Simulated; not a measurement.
Theory: DFT PBE, scalar-relativistic, plane waves, PAW. Cutoff 420 eV, Γ-centred meshes of about 0.25 Å⁻¹ or finer for metals and 0.3 Å⁻¹ for insulators (2π included), Gaussian smearing. Collinear spin where magnetic atoms keep a moment.

A search for ScTi2O2 relaxed 19 candidates briefly (structure types from databases with the species swapped, cells proposed by chemical analogy and random cells on Wyckoff sites, of up to 10 atoms) and refined the best few, then tested the leader with random kicks and phonons.

The zero of energy is the elements' standard structures at the same level (O₂ as a molecule); no fitted shifts are applied.

**Question.** What did the search find?

**Answer.** Space group R-3m (No. 166), trigonal, a = 3.048 Å, c = 22.228 Å. Around Sc lie 6 O at 2.19 Å, 6 Sc at 3.05 Å and 6 Ti at 3.12 Å; Ti has 3 O at 2.17 Å, 3 Ti at 2.86 Å, 6 Ti at 3.05 Å and 3 Sc at 3.12 Å; O has 3 Ti at 2.17 Å and 3 Sc at 2.19 Å. It came from a cell proposed by chemical analogy (R-3m). The next of the refined candidates, in P6_3/mmc (No. 194), is level with it within the noise. Its energy over the elements is −2.21 eV/atom, and it has no gap on the mesh, with no moments. Its phonons show no imaginary mode at Γ, the only point computed. With its atoms moved at random it came back.

```yaml
crystal:
  lattice:
    - [1.52405, 0.87991, 7.40941]
    - [-1.52405, 0.87991, 7.40941]
    - [0.00000, -1.75982, 7.40941]
  atoms:
    - { symbol: Sc, position: [0.00000, 0.00000, 0.00000] }
    - { symbol: Ti, position: [0.78251, 0.78251, 0.78251] }
    - { symbol: Ti, position: [0.21749, 0.21749, 0.21749] }
    - { symbol: O, position: [0.39171, 0.39171, 0.39171] }
    - { symbol: O, position: [0.60829, 0.60829, 0.60829] }
```

It is the lowest that this search found, not a proven ground state; larger cells weren't tried, and a mixture of other phases may lie lower. An odd number of electrons in the primitive cell allows no gap without spin; a larger cell or a magnetic state could open one. The runs of the search kept here took about 210 CPU minutes on AMD EPYC 9R45 96-Core Processor (Zen 5), a shared host. Some candidate types were left out of the draw beforehand, so a known form may be missing.
